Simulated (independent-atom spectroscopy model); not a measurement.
**X-ray reflectivity of NbN / Ni / MoS₂ / La₂O₃ / MgO**

Calculated: specular X-ray reflectivity by Parratt recursion with Névot-Croce roughness and Henke factors; no beam divergence or background; θ is the grazing angle of incidence, not 2θ. Photon energy 6930.3 eV; layers from the top.

```
layer  density (g/cm³)  thickness (nm)  roughness of its top (nm)
  NbN              8.1            2.25                       0.64
   Ni             7.69            20.5                       0.42
 MoS₂             4.64             1.6                       0.53
La₂O₃             6.04            33.2                       0.53
  MgO             3.58       substrate                       0.36
```

```
θ (°)  log₁₀ R
 0.07    -0.01
 0.09    -0.01
 0.11    -0.01
 0.13    -0.02
 0.15    -0.02
 0.17    -0.02
 0.19    -0.02
 0.21    -0.03
 0.23    -0.03
 0.25    -0.03
 0.27    -0.04
 0.29    -0.04
 0.31    -0.04
 0.33    -0.05
 0.35    -0.06
 0.37    -0.06
 0.39    -0.08
 0.41    -0.10
 0.43    -0.14
 0.45    -0.26
 0.47    -0.56
 0.49    -1.18
 0.51    -1.10
 0.53    -1.02
 0.55    -1.05
 0.57    -1.14
 0.59    -1.40
 0.61    -1.79
 0.63    -1.86
 0.65    -1.84
 0.67    -1.82
 0.69    -1.69
 0.71    -1.65
 0.73    -1.78
 0.75    -2.01
 0.77    -2.13
 0.79    -2.27
 0.81    -2.56
 0.83    -2.54
 0.85    -2.27
```

The reflectivity stays below one half from 0.47° on. Away from its ends the grid shows 3 minima deeper than 0.02 in log₁₀ R, and log₁₀ R is -2.3 at 0.85°.
